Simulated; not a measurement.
A run. Input:

Input:
```yaml
crystal:
  lattice:
    - [0.0, 2.9874051059, 2.9874051059]
    - [2.9874051059, 0.0, 2.9874051059]
    - [2.9874051059, 2.9874051059, 0.0]
  atoms:
    - { symbol: Be, position: [0.75, 0.75, 0.75] }
    - { symbol: Be, position: [0.3752014798, 0.3752014798, 0.8743955606] }
    - { symbol: Be, position: [0.3752014798, 0.8743955606, 0.3752014798] }
    - { symbol: Be, position: [0.8743955606, 0.3752014798, 0.3752014798] }
    - { symbol: Be, position: [0.3752014798, 0.3752014798, 0.3752014798] }
    - { symbol: Pd, position: [0.0, 0.0, 0.0] }
kpoints:
  mp_grid: { grid: [12, 12, 12] }
  band_path:
    path:
      - [[0.0, 0.0, 0.0], [0.5, 0.0, 0.5], [0.625, 0.25, 0.625]]  # Γ-X-U
      - [[0.375, 0.375, 0.75], [0.0, 0.0, 0.0], [0.5, 0.5, 0.5], [0.5, 0.25, 0.75], [0.5, 0.0, 0.5]]  # K-Γ-L-W-X
    npoints: 18
hamiltonian:
  xc: r2scan
  pseudopotentials: { kind: paw }
scf:
  n_extra_bands: 12
  convergence: { dr2_threshold: 0.0000000001 }
  occupations: { method: gaussian, width: 0.1 }
checkpoint: { write: metal.run }
output:
  forces: true
  stress: true
  eigenvalues: true
  cutoff_correction: 700 eV
  dos:
    e_range: [-15.0, 12.0]
    de: 0.05
    nscf_kmesh: { grid: [18, 18, 18] }
    projected: { site_lists: { cell: [Be, Pd] } }
```

Output (shortened):

```
Pseudopotential: Be, paw, valence charge 2
Pseudopotential: Pd, paw, valence charge 18
Functional definition: r2SCAN
Crystal: 6 atoms, lattice volume = 53.323 Å³
Basis set: ecut = 500 eV, 1363 PW (Γ), exchange–correlation on 128×128×128 points (64 copies of the dense FFT grid, shifted against one another)
Bands: 26, of which v1, the nominal top of the filled ones, is band 14 counted from 1 (13 counted from 0)
Symmetry: 24 space group operations
Space group: F-43m (ITA 216), of the structure as read, at distance tolerance 3.8e-5 Å
k-points: 72 of 1728 (time reversal used)
SCF iter   1: F=—  HF=-7454.281115 eV  |F-HF|=—  |Δ(HF+E_count)|=         —  Δρ=7.90e-3  dr2=2.17e-2  dr2_τ=1.47e-1  ethr=1.77e-3  ⟨swp⟩=5.4  Hψ=8713  notcnv=0  defer=80
preconditioner: auto → Kerker (q_TF=auto, 2.451 Å⁻¹)
SCF iter   2: F=—  HF=-7454.342202 eV  |F-HF|=—  |Δ(HF+E_count)|=   6.11e-2  Δρ=5.00e-3  dr2=1.31e-2  dr2_τ=1.28e-4  ethr=7.76e-5  ⟨swp⟩=2.0  Hψ=3699  notcnv=0  defer=333
SCF iter   3: F=—  HF=-7454.338630 eV  |F-HF|=—  |Δ(HF+E_count)|=   3.57e-3  Δρ=7.31e-4  dr2=2.94e-4  dr2_τ=2.30e-4  ethr=4.67e-5  ⟨swp⟩=2.3  Hψ=2332  notcnv=0  defer=333
SCF iter   4: F=—  HF=-7454.338646 eV  |F-HF|=—  |Δ(HF+E_count)|=   1.61e-5  Δρ=3.20e-4  dr2=3.05e-5  dr2_τ=7.41e-6  ethr=1.05e-6  ⟨swp⟩=2.1  Hψ=2222  notcnv=0  defer=333
SCF iter   5: F=—  HF=-7454.338651 eV  |F-HF|=—  |Δ(HF+E_count)|=   4.87e-6  Δρ=1.79e-4  dr2=1.64e-5  dr2_τ=1.15e-6  ethr=1.09e-7  ⟨swp⟩=2.0  Hψ=2485  notcnv=0  defer=333
SCF iter   6: F=—  HF=-7454.338647 eV  |F-HF|=—  |Δ(HF+E_count)|=   3.28e-6  Δρ=6.69e-5  dr2=2.18e-6  dr2_τ=5.06e-8  ethr=5.87e-8  ⟨swp⟩=1.0  Hψ=1544  notcnv=0  defer=333
SCF iter   7: F=—  HF=-7454.338649 eV  |F-HF|=—  |Δ(HF+E_count)|=   1.51e-6  Δρ=1.30e-5  dr2=8.07e-8  dr2_τ=3.16e-9  ethr=7.77e-9  ⟨swp⟩=2.1  Hψ=2428  notcnv=0  defer=333
SCF iter   8: F=—  HF=-7454.338649 eV  |F-HF|=—  |Δ(HF+E_count)|=  3.42e-10  Δρ=2.35e-6  dr2=2.66e-9  dr2_τ=1.11e-10  ethr=2.88e-10  ⟨swp⟩=2.4  Hψ=2183  notcnv=0  defer=333
SCF iter  10: F=-7454.338649 eV  HF=-7454.338649 eV  |F-HF|=0.00e0  |Δ(HF+E_count)|=  4.18e-11  Δρ=4.94e-8  dr2=1.91e-12  dr2_τ=8.15e-14  ethr=1.00e-12  ⟨swp⟩=8.4  Hψ=7431  notcnv=0
SCF 1 converged in 10 iterations: F = -7454.338649 eV  dr2 = 1.91e-12
NSCF: frozen V_eff on 110 k-points
NSCF: frozen V_eff on 195 k-points
SCF converged after 10 iterations
Free energy (F): -7454.338649 eV
Harris-Foulkes:  -7454.338649 eV  (|F-HF|=0.00e0)
Internal energy: -7454.335052 eV  (E = F + TS)
E sigma→0 (E₀):  -7454.336850 eV
Entropy (-TS):   -0.003597 eV (-0.599 meV/atom)
Estimated correction to a cutoff of 700 eV: -0.005904 eV
Fermi energy:    11.555658 eV
--- Per-component energies (eV) ---
  E_band       = -266.923366
  E_kinetic    = 617.097762
  E_local      = -2855.833385  (includes V_loc(G=0)·N_el)
  E_nonlocal   = 234.895731
  E_hartree    = 1206.604919
  E_xc         = -256.724337
  E_vxc        = -347.969342  (∫ρ·V_xc dr)
  E_paw        = -4074.340635  (= ΣΔE_a)
  E_vpaw       = -350.887501  (= ΣTr[D̂ρ^β])
  E_aug_tail   = 0.000119  (compensation charges beyond the density's cutoff)
  E_vtau       = 22.563329  (kinetic-family band-sum trace: ∫τ·v_τ [+ j·A + Jᵃ·Aᵃ] dr)
  E_ewald      = -2325.523004
  E_core_change = -0.512222  (= ΣΔE_core)
  E_smearing   = -0.003597  (= −TS)
  E_closure    = 0.000000  (closes the sum)
  Σ components = -7454.338649   (vs F -7454.338649, Δ=0.00e0)
  [band-id]    e_kinetic+e_local+e_nonlocal+2·e_hartree+e_vxc+e_vpaw+e_augmentation_tail+e_vtau = -266.923449   (vs E_band -266.923366, Δ=-8.30e-5)
--- Forces (eV/Å), atoms counted from 1 ---
  atom   1  Be     0.00000000     0.00000000     0.00000000
  atom   2  Be     0.00528801     0.00528801    -0.00528801
  atom   3  Be     0.00528801    -0.00528801     0.00528801
  atom   4  Be    -0.00528801     0.00528801     0.00528801
  atom   5  Be    -0.00528801    -0.00528801    -0.00528801
  atom   6  Pd     0.00000000     0.00000000     0.00000000
  max |Σ_I F_I| component: 3.30e-17 eV/Å
--- Stress (GPa, compression-positive) ---
       -0.003362       0.000000       0.000000
        0.000000      -0.003362       0.000000
        0.000000       0.000000      -0.003362
  P = ⅓ Tr σ = -0.0034 GPa (-0.034 kbar)
--- Band table (eV; the first three rows and the last of 72) ---
  k-point 0: bands = ["-76.6826", "-41.5344", "-41.5344", "-41.5344", "0.3670", "5.8662", "5.8662", "5.8662", "6.6018", "6.6018", "7.7761", "11.4384", "11.4384", "11.4384", "14.9363", "14.9604", "14.9604", "14.9604", "16.6539", "16.6539", "18.0232", …
  k-point 1: bands = ["-76.6826", "-41.5346", "-41.5344", "-41.5344", "0.4455", "5.7702", "5.8894", "5.8894", "6.6047", "6.6047", "7.7874", "10.9624", "11.4011", "11.4011", "14.7581", "14.7581", "14.9364", "15.5047", "16.6016", "16.6016", "18.1023", …
  k-point 2: bands = ["-76.6826", "-41.5349", "-41.5345", "-41.5345", "0.6791", "5.4949", "5.9412", "5.9412", "6.6336", "6.6336", "7.7866", "10.0643", "11.2587", "11.2587", "14.3423", "14.3423", "14.9499", "16.5774", "16.7082", "16.7082", "18.4044", …
  k-point 71: bands = ["-76.6826", "-41.5361", "-41.5359", "-41.5354", "3.8614", "4.1740", "4.7329", "5.0544", "7.2086", "7.3865", "7.4617", "7.5340", "8.3616", "11.3816", "11.7488", "15.4578", "15.5679", "18.6323", "20.2284", "20.2611", "21.7420", "21.9518", …
```

Cost: around 50 core-seconds (rough) on shared cores.

The first step of the workflow began from a Materials Project structure, measured or hypothetical; the Crystallography Open Database copy checked does not list it. With Be and Pd taken as one species the cell has the higher symmetry Fd-3m, so it may be an ordered model of a mixed-site phase. Whether it is the stable phase at ambient conditions was not checked. The cell was relaxed with r²SCAN under the symmetry of its start; its stability against distortions is not shown here. No spin polarisation was allowed. Scalar-relativistic: spin–orbit coupling is off unless named, which matters more the heavier the elements.

Potentials: the later of the program's two PAW sets.

The program is a plane-wave DFT code.
